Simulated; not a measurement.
BAs in space group P6_222 (No. 180; B on 3d, As on 3c), a = b = 3.4290 Å, c = 7.4026 Å, α = β = 90.00°, γ = 120.00°.

Relaxed with PBEsol. Plane-wave PAW PBEsol gives a gap of 0.31 eV.

Problem. What gap does HSE06 give on the same cell (PAW)?

Solution. 0.90 eV, 0.60 eV more. The hybrid was solved on a coarser mesh and at special points; its gap is the smallest among all of these.

Cost on shared cores: the PBEsol run (SCF on a 9×9×4 mesh, then bands and DOS) very roughly 50 core-seconds, the HSE06 run (SCF on 6×6×3, then a few points) about 80 core-seconds (a rough figure); the tasks are unlike.

The start of the workflow was typed in or built on a structure type; neither database checked (COD, Materials Project) lists it. It is not the phase usual at ambient conditions (space group No. 216). The cell was relaxed with PBEsol under the symmetry of its start; of distortions, only those at the zone centre were tested. Its formation energy is positive at this level, so the cell may be metastable or incomplete. Spin–orbit coupling is left out wherever it is not named.

Potentials: the earlier of the program's two PAW sets. The files were generated under PBE; for other functionals the program regenerates the frozen cores, and for LDA and PBEsol the local potential too.
